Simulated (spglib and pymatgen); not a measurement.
**Ni3Ge structure problem**

This cell was written in a non-standard basis with a shifted origin.

```xyz
4
Lattice="3.5303 0.0000 3.5303 3.5303 -3.5303 -3.5303 3.5303 0.0000 0.0000" Properties=species:S:1:pos:R:3 pbc="T T T"
Ge     5.8629    -2.8352    -2.1618
Ni     2.3326    -1.0701    -0.3966
Ni     4.0978    -1.0701     1.3686
Ni     7.6281    -2.8352    -0.3966
```

**Question.** What is the symmetry of this crystal? Give space group, standard cell and sites.

**Answer.** Cubic, point group m-3m, Pearson symbol cP4, Cu3Au type structure; the primitive cell holds 4 atoms. Sites, in one of the equivalent choices of origin:

Space group Pm-3m (No. 221); a = 3.5303 Å, b = 3.5303 Å, c = 3.5303 Å, α = 90.00°, β = 90.00°, γ = 90.00°

| atom | site | symmetry | x | y | z |
|---|---|---|---|---|---|
| Ni | 3c | 4/mm.m | 0.0000 | 0.5000 | 0.5000 |
| Ge | 1a | m-3m | 0.0000 | 0.0000 | 0.0000 |

The structure is the DFT-relaxed one (GGA, GGA+U or r2SCAN) of Materials Project entry mp-21008. By spglib and pymatgen, symprec 0.01 Å.
